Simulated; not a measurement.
The relaxed structure here is a generated cell of Se: the first start was made by placing the elements on the sites of a structure type, and the end was not matched to a known phase here, so it may be hypothetical. Known forms of Se include space group No. 152.

The end point of a relaxation of Se. Space group Pm-3m (No. 221), AFLOW prototype A_cP1_221_a (A_h). The numbers are results of r2SCAN (plane waves to 500 eV, PAW, scalar-relativistic), not measurements.

Space group Pm-3m (No. 221); a = 2.8134 Å, b = 2.8134 Å, c = 2.8134 Å, α = 90.00°, β = 90.00°, γ = 90.00°

| atom | site | symmetry | x | y | z |
|---|---|---|---|---|---|
| Se | 1b | m-3m | 0.5000 | 0.5000 | 0.5000 |

```yaml
volume_per_atom: 22.27 Å³
band_gap: zero (metallic)
Density of states at the Fermi level: about 0.42 states/eV/atom (0.05 eV Fermi–Dirac broadening, 16×16×16 k-mesh)
shortest_distances: Se–Se 2.81 Å
k-mesh: 16×16×16
```

Band energies at high-symmetry points (eV from the Fermi level; labels of this space group; no spin-orbit coupling), from −5 eV up to 1.2 eV:

```
point           energies
-----  -----------------
Γ                      –
X                      –
M                      –
R      -3.56 -3.56 -3.56
```

No spin polarisation in the result.

The run could not lose the symmetry of its start, so the end can be a saddle point.

It was reached from a disturbed copy of a Im-3m (No. 229) cell (bcc (W type)), against which it lies -0.46 eV/atom.
